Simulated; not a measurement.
BeO:
```yaml
crystal:
  lattice:
    - [2.69278, 0.00000, 0.00000]
    - [-1.34639, 2.33202, 0.00000]
    - [0.00000, 0.00000, 4.37264]
  atoms:
    - { symbol: Be, position: [0.33333, 0.66667, 0.99990] }
    - { symbol: Be, position: [0.66667, 0.33333, 0.49990] }
    - { symbol: O, position: [0.33333, 0.66667, 0.37760] }
    - { symbol: O, position: [0.66667, 0.33333, 0.87760] }
```

Relaxed with PBEsol. PBEsol in a plane-wave PAW code gives a gap of 7.51 eV.

What gap does HSE06 give on the same cell (PAW)?

9.55 eV, 2.04 eV more. The hybrid was solved on a coarser mesh and at special points; its gap is the smallest among all of these.

```json
[
 {"k": "Γ", "v1 PBEsol": "0.00", "c1 PBEsol": "7.51", "v1 HSE06": "0.00", "c1 HSE06": "9.55"},
 {"k": "A", "v1 PBEsol": "-0.54", "c1 PBEsol": "9.77", "v1 HSE06": "…", "c1 HSE06": "…"},
 {"k": "K", "v1 PBEsol": "-2.44", "c1 PBEsol": "8.90", "v1 HSE06": "…", "c1 HSE06": "…"},
 {"k": "H", "v1 PBEsol": "-1.30", "c1 PBEsol": "11.47", "v1 HSE06": "…", "c1 HSE06": "…"},
 {"k": "M", "v1 PBEsol": "-0.94", "c1 PBEsol": "9.62", "v1 HSE06": "…", "c1 HSE06": "…"},
 {"k": "L", "v1 PBEsol": "-1.75", "c1 PBEsol": "8.87", "v1 HSE06": "-1.87", "c1 HSE06": "10.94"}
]
```

Top valence (v1) and lowest conduction level (c1) in eV from each method's valence maximum (which need not be a listed point): supply the withheld HSE06 values.


- M, v1 HSE06: -1.01
- M, c1 HSE06: 11.70
- K, v1 HSE06: -2.62
- K, c1 HSE06: 10.95
- A, v1 HSE06: -0.59
- A, c1 HSE06: 11.92
- H, v1 HSE06: -1.38
- H, c1 HSE06: 13.68

Cost on shared cores: the PBEsol run (SCF on a 12×12×6 mesh, then bands and DOS) about 7 core-seconds (a rough figure), the HSE06 run (SCF on 9×9×5, then a few points) about 40 core-seconds (a rough figure); the tasks are unlike.

Space group P6_3mc (wurtzite). The PBEsol relaxation kept the symmetry of its start; phonons on a q-mesh show no instability.

Potentials: the earlier of the program's two PAW sets. The files were generated under PBE; for other functionals the program regenerates the frozen cores, and for LDA and PBEsol the local potential too.
